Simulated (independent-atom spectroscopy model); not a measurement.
X-ray reflectivity of NiO / GaP / Si

Model calculation of the specular X-ray reflectivity by Parratt recursion with Névot-Croce roughness and Henke factors; no beam divergence or background; θ is the grazing angle of incidence, not 2θ. Photon energy 8047.8 eV; layers from the top.

```csv
layer,density (g/cm³),thickness (nm),roughness of its top (nm)
NiO,6.41,18.7,0.86
GaP,3.58,2.11,0.7
Si,2.33,substrate,0.13
```

(θ (°), log₁₀ R): (0.100, 0.00), (0.150, -0.01), (0.200, -0.01), (0.250, -0.02), (0.300, -0.04), (0.350, -0.17), (0.400, -1.28), (0.450, -1.26), (0.500, -1.34), (0.550, -2.18), (0.600, -2.43), (0.650, -2.09), (0.700, -2.33), (0.750, -3.06), (0.800, -3.19), (0.850, -2.90), (0.900, -3.04), (0.950, -3.50), (1.000, -3.92), (1.050, -3.77), (1.100, -3.73), (1.150, -3.90), (1.200, -4.26), (1.250, -4.74), (1.300, -4.60), (1.350, -4.38), (1.400, -4.48), (1.450, -5.06), (1.500, -6.25), (1.550, -4.96), (1.600, -4.78), (1.650, -5.07), (1.700, -5.96), (1.750, -5.53), (1.800, -5.16), (1.850, -5.25), (1.900, -5.68), (1.950, -5.86), (2.000, -5.56), (2.050, -5.54), (2.100, -5.79), (2.150, -6.03), (2.200, -5.93), (2.250, -5.88), (2.300, -6.03), (2.350, -6.23), (2.400, -6.24), (2.450, -6.21), (2.500, -6.30), (2.550, -6.44)

The reflectivity stays below one half from 0.4° on. Away from its ends the grid shows 10 minima deeper than 0.02 in log₁₀ R, and log₁₀ R is -6.4 at 2.55°.
